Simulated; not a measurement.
## TmH3 and its competing phases

All numbers below come from DFT PBE, scalar-relativistic, plane waves, PAW, and for the lanthanide a 4f-in-core norm-conserving potential. All cells share a 690 eV cutoff and Γ-centred k meshes spaced at most about 0.3 Å⁻¹ (about 0.25 or finer for metals, 2π included). No spin polarisation.

Energies over the elements count from the elements' standard structures at the same level (H₂ as a molecule), with no fitted energy shifts.

All energies are static (0 K, no zero-point motion). With hydrogen, zero-point motion can shift formation energies by some tens of meV/atom.

The competitors are the elements and 2 reference phases of this chemical system (from databases or known types: TmH2, TmH3), relaxed at the same level; other known phases may be missing.

The candidate was reached from: Nb3Tl type (Pm-3n).

```xyz
8
Lattice="4.0388 0.0000 0.0000 0.0000 4.0388 0.0000 0.0000 0.0000 4.0388" Properties=species:S:1:pos:R:3 pbc="T T T"
Tm    0.0000    0.0000    0.0000
Tm    2.0194    2.0194    2.0194
H     1.0097    0.0000    2.0194
H     2.0194    3.0291    0.0000
H     3.0291    0.0000    2.0194
H     2.0194    1.0097    0.0000
H     0.0000    2.0194    3.0291
H     0.0000    2.0194    1.0097
```

Question: Where does it stand against these competitors?

Answer: Not the lowest form: another structure of the same formula lies lower. Its formation energy is -0.538 eV/atom. The lowest competing phase at this composition is this:

```
phase      space group             source  share of atoms  ΔE_f (eV/atom)
 TmH3  P-3c1 (No. 165)  Materials Project          1.0000          -0.602
```

The candidate lies 64 meV/atom above this phase. The candidate matches no cell in the subsets of the Crystallography Open Database and the Materials Project at hand. It is metastable at best. Checks: no imaginary mode on a 2×2×2 q mesh. It has the A15 type.

The lanthanide is trivalent by construction, without f bands, f moments or other valences. The reference runs of the other elements, and any phases without the lanthanide, used 420 eV, which shifts energies against them by under 10 meV/atom. The lanthanide's reference is the lowest of its hcp, dhcp and fcc cells.
